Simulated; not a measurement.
Sn₃As and its competing phases

The calculation used DFT PBE, scalar-relativistic, plane waves, PAW. All cells share a 420 eV cutoff and Γ-centred k meshes spaced at most about 0.3 Å⁻¹ (about 0.25 or finer for metals, 2π included). No spin polarisation.

Formation energies are uncorrected and refer to the elements' standard structures at the same level. The references include grey tin.

All energies are static (0 K, no zero-point motion). In Sn3As Pm-3m, Sn4As3 R-3m an odd number of electrons in the primitive cell allows no gap without spin; a larger cell or a magnetic state could open one. The reference form of As is held partly by dispersion forces, which this level lacks.

The competitors are the elements and 4 reference phases of this chemical system (from databases or known types: Sn3As, Sn3As4, Sn4As3, SnAs), relaxed at the same level; other known phases may be missing.

The candidate was reached from: Pt3Pb type (Pm-3m).

```cif
data_structure
_symmetry_space_group_name_H-M 'Pm-3m'
_symmetry_Int_Tables_number 221
_cell_length_a 4.6971
_cell_length_b 4.6971
_cell_length_c 4.6971
_cell_angle_alpha 90.000
_cell_angle_beta 90.000
_cell_angle_gamma 90.000
_cell_volume 103.63
loop_
_atom_site_label
_atom_site_type_symbol
_atom_site_symmetry_multiplicity
_atom_site_Wyckoff_symbol
_atom_site_fract_x
_atom_site_fract_y
_atom_site_fract_z
_atom_site_occupancy
Sn1 Sn 3 c 0.00000 0.50000 0.50000 1
As1 As 1 a 0.00000 0.00000 0.00000 1
```

Task: Where does it stand against these competitors?

Result: Not stable. Its formation energy is 0.140 eV/atom. The lowest competing mixture at this composition is this:

```
 phase     space group   source  share of atoms  ΔE_f (eV/atom)
    Sn               -  element          0.4167           0.000
Sn4As3  R-3m (No. 166)      COD          0.5833          -0.074
```

The mixture lies at -0.043 eV/atom, and the candidate lies 183 meV/atom above it (184 meV/atom from unrounded values). The candidate matches no cell in the subsets of the Crystallography Open Database and the Materials Project at hand. It is metastable at best. Whether it is a true minimum wasn't tested by phonons. It has the Cu3Au (L1_2) type.
